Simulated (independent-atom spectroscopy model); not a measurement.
# ZrGeSe: photoelectron survey

Material: ZrGeSe, density 7.097 g/cm³ (from a cell in the Crystallography Open Database). Simulated without chemical shifts from Dirac-Slater cross sections, dipole angular factors and TPP-2M paths; analyser transmission is flat. The TPP-2M gap parameter is set to 0, which shortens the paths if the solid is an insulator. Listed are full shells bound by more than 14 eV, with kinetic energy above 150 eV and area above 1 % of the strongest (a doublet is listed only if both partners pass the cuts on binding and kinetic energy, and then whole if its stronger partner passes 1 %); Auger lines and the 2s levels of N, O and F are left out, and shallow levels are bands in real solids.

Conditions: photon energy 1486.7 eV, 54.7° between source and analyser.

Peaks as binding energy (eV) (assignment, relative intensity): 27.1 (Zr 4p3/2, 9.4), 28.5 (Zr 4p1/2, 4.9), 29.2 (Ge 3d5/2, 11.4), 29.8 (Ge 3d3/2, 7.9), 50.6 (Zr 4s, 5.0), 54.6 (Se 3d5/2, 18.2), 55.5 (Se 3d3/2, 12.5), 120.8 (Ge 3p3/2, 31.2), 124.9 (Ge 3p1/2, 16.2), 160.7 (Se 3p3/2, 38.1), 166.5 (Se 3p1/2, 19.7), 178.8 (Zr 3d5/2, 51.8), 180.1 (Ge 3s, 15.6), 181.1 (Zr 3d3/2, 35.6), 229.6 (Se 3s, 17.6), 329.8 (Zr 3p3/2, 59.1), 343.5 (Zr 3p1/2, 30.1), 430.3 (Zr 3s, 22.9), 1217.0 (Ge 2p3/2, 100.0), 1248.1 (Ge 2p1/2, 48.0).
